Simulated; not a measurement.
YbBPd$_{3}$:
```
CELL_PARAMETERS angstrom
      4.27405     0.00000     0.00000
      0.00000     4.27405     0.00000
      0.00000     0.00000     4.27405
ATOMIC_POSITIONS crystal
  Pd 0.00000 0.50000 0.50000
  Pd 0.50000 0.00000 0.50000
  Pd 0.50000 0.50000 0.00000
  Yb 0.00000 0.00000 0.00000
  B  0.50000 0.50000 0.50000
```
Starting moments (μB, in the order of the atoms Pd Pd Pd Yb B): 0.0 0.0 0.0 0.3 0.1.

Relaxed with r²SCAN.

**Question.** Tabulate the valence density and the electron localisation function along the shortest Pd–Yb contact (3.02 Å), r²SCAN (plane waves, PAW).

**Answer.** 

| distance from Pd (Å) | density (e/Å³) | ELF |
|---|---|---|
| 0.30 | 12.20 | 0.38 |
| 0.45 | 9.44 | 0.50 |
| 0.60 | 5.72 | 0.55 |
| 0.76 | 2.62 | 0.51 |
| 0.91 | 1.09 | 0.41 |
| 1.06 | 0.54 | 0.30 |
| 1.21 | 0.31 | 0.26 |
| 1.36 | 0.21 | 0.21 |
| 1.51 | 0.16 | 0.13 |
| 1.66 | 0.16 | 0.07 |
| 1.81 | 0.23 | 0.09 |
| 1.96 | 0.43 | 0.24 |
| 2.12 | 0.99 | 0.49 |
| 2.27 | 2.52 | 0.69 |
| 2.42 | 6.36 | 0.79 |
| 2.57 | 14.06 | 0.81 |
| 2.72 | 25.35 | 0.76 |

The density is the valence pseudo-density with augmentation charge, so density and ELF within about 1 Å of a nucleus are not all-electron values.

Space group Pm-3m (cubic perovskite). The workflow started from an entry of the Crystallography Open Database (COD). Its standing as an ambient phase is unchecked. The cell was relaxed with r²SCAN under the symmetry of its start; whether a distortion lowers the energy is not shown. The final state is ferromagnetic, the only order run, not a proven ground state. The 4f shell is in the valence, and the state reached may lie above the lowest one. Other orbital occupations within this spin state were not tried. No Hubbard U is applied. Spin–orbit coupling is left out wherever it is not named.

Potentials: the later of the program's two PAW sets.
